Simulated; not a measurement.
# Profile along the Nb–O line in NaNbO3 (space group P4/mbm)

NaNbO$_{3}$ (space group P4/mbm)

```cif
data_Na2Nb2O6
_chemical_formula_sum 'Na2 Nb2 O6'
_space_group_name_H-M_alt 'P 1'
_space_group_IT_number 1
_cell_length_a 5.47795
_cell_length_b 5.47795
_cell_length_c 3.96065
_cell_angle_alpha 90.000
_cell_angle_beta 90.000
_cell_angle_gamma 90.000
loop_
_space_group_symop_operation_xyz
  'x, y, z'
loop_
_atom_site_label
_atom_site_type_symbol
_atom_site_fract_x
_atom_site_fract_y
_atom_site_fract_z
_atom_site_occupancy
Na1 Na 0.00000 0.50000 0.50000 1
Na2 Na 0.50000 0.00000 0.50000 1
Nb1 Nb 0.50000 0.50000 0.00000 1
Nb2 Nb 0.00000 0.00000 0.00000 1
O1 O 0.80346 0.69654 0.00000 1
O2 O 0.19654 0.30346 0.00000 1
O3 O 0.30346 0.80346 0.00000 1
O4 O 0.69654 0.19654 0.00000 1
O5 O 0.00000 0.00000 0.50000 1
O6 O 0.50000 0.50000 0.50000 1
```

Fields along a shortest Nb–O line of a (-1 1 0) plane (1.98 Å), from Nb to O, interpolated on the slice's grid (step about 0.3 Å). Level of theory: r2SCAN (plane waves to 500 eV, PAW, scalar-relativistic). k mesh 6×6×8. Near the nuclei the fields are pseudised (PAW); where an atom keeps semicore shells as valence, they peak there. NaNbO3 is run without spin polarisation. NaNbO3 was relaxed with its symmetry unable to fall. This is one of several known forms of NaNbO3; the measured ambient cells at hand have space group No. 57.

| distance from Nb (Å) | valence electron density (e/Å³) | electron localisation function | density of the highest valence band (e/Å³) | density of the lowest conduction band (e/Å³) |
|---|---|---|---|---|
| 0.00 | 4.08 | x | 0.001 | 0.001 |
| 0.10 | 4.30 | x | 0.002 | 0.001 |
| 0.20 | 4.79 | x | 0.002 | 0.001 |
| 0.30 | 5.15 | x | 0.002 | 0.001 |
| 0.40 | 5.13 | x | 0.002 | 0.001 |
| 0.49 | 4.52 | 0.78 | 0.002 | 0.001 |
| 0.59 | 3.49 | 0.77 | 0.001 | 0.001 |
| 0.69 | 2.42 | 0.65 | 0.001 | 0.001 |
| 0.79 | 1.63 | 0.49 | 0.001 | 0.001 |
| 0.89 | 1.17 | 0.36 | 0.001 | 0.000 |
| 0.99 | 0.95 | 0.33 | 0.001 | 0.000 |
| 1.09 | 0.92 | 0.37 | 0.002 | 0.000 |
| 1.19 | 1.08 | 0.50 | 0.004 | 0.000 |
| 1.29 | 1.49 | 0.66 | 0.006 | 0.001 |
| 1.39 | 2.23 | 0.80 | 0.009 | 0.001 |
| 1.48 | 3.30 | 0.82 | 0.011 | 0.001 |
| 1.58 | 4.60 | x | 0.011 | 0.002 |
| 1.68 | 5.93 | x | 0.010 | 0.002 |
| 1.78 | 6.93 | x | 0.006 | 0.001 |
| 1.88 | 7.47 | x | 0.002 | 0.001 |
| 1.98 | 7.61 | x | 0.000 | 0.001 |

x: too close to a nucleus for the ELF to mean much. Band densities are of whole bands, smooth part only.

Density on the Nb–O line (1.98 Å) at its density minimum, 1.0 Å from Nb: 0.91 e/Å³. ELF at that point: 0.3. Element round which the density of the highest valence band (whole band, smooth part) is largest on this plane: O.
